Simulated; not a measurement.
Sr3SnO:
```yaml
crystal:
  lattice:
    - [5.09184, 0.00000, 0.00000]
    - [0.00000, 5.09184, 0.00000]
    - [0.00000, 0.00000, 5.09184]
  atoms:
    - { symbol: Sr, position: [0.00000, 0.50000, 0.50000] }
    - { symbol: Sr, position: [0.50000, 0.00000, 0.50000] }
    - { symbol: Sr, position: [0.50000, 0.50000, 0.00000] }
    - { symbol: O, position: [0.50000, 0.50000, 0.50000] }
    - { symbol: Sn, position: [0.00000, 0.00000, 0.00000] }
```

Relaxed with PBEsol. Special points in fractions of this cell's reciprocal vectors: Γ (0.000, 0.000, 0.000); X (0.000, 0.500, 0.000); M (0.500, 0.500, 0.000); R (0.500, 0.500, 0.500).

### Question
List the band energies nearest the Fermi level at these points for the unnamed program at the PBEsol with spin–orbit coupling level (PAW).

### Answer
In eV from the Fermi level; about four levels below and three above (degenerate sets whole), none deeper than 8.9 eV; points with the same levels are listed once.

```json
[
 {"k": "Γ", "below": "-0.12 -0.12 -0.12 -0.12 -0.09 -0.09", "above": "0.32 0.32 0.32 0.32"},
 {"k": "X", "below": "-0.89 -0.89 -0.68 -0.68", "above": "1.11 1.11 1.19 1.19"},
 {"k": "M", "below": "-1.88 -1.88 -1.08 -1.08", "above": "1.70 1.70 2.29 2.29"},
 {"k": "R", "below": "-0.91 -0.91 -0.91 -0.91", "above": "0.92 0.92 0.94 0.94 0.94 0.94"}
]
```

Space group Pm-3m (anti-perovskite). The workflow started from an entry of the Crystallography Open Database (COD). Its standing as an ambient phase is unchecked. Symmetry was held in the PBEsol relaxation; whether a distortion lowers the energy is not shown. The valence and conduction bands nearly touch between Γ and X (-0.03 and 0.01 eV), so the gaps at the listed points are not the band gap. A semilocal functional can misjudge so small a separation. The Fermi level of a semimetal is unsure by some 0.05 eV on such meshes.

Potentials: the later of the program's two PAW sets.
